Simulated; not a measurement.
Monolayer YH₂Si₂ (H-capped MSi2 (111) trilayer-type, P-3m1 in the vacuum cell, 5 atoms) under equal strain ε along x and y, atoms relaxed, r²SCAN+D4 in a plane-wave PAW code. Strained cells keep size and symmetry, so buckling is not allowed; words on stability below refer to the unstrained layer.

| ε (%) | tension xx (N/m) |
|---|---|
| -4 | -4.05 |
| -2 | -1.78 |
| 0 | 0.00 |
| 2 | 1.39 |
| 4 | ? |

Problem. Fit the shown tensions and predict the withheld one.

Solution. A parabola gives σ = 0.02 + 79.5ε + (-550)ε² N/m, whose slope estimates C11 + C12. At ε = 0.04 that is 2.32 N/m. The run itself gave 2.54 N/m.

The layer was typed in or built on a layer type; whether it exists free-standing was not checked. Symmetry was held in the r²SCAN+D4 relaxation; whether a distortion lowers the energy is not shown. The run is not spin-polarised.

Potentials: the later of the program's two PAW sets.
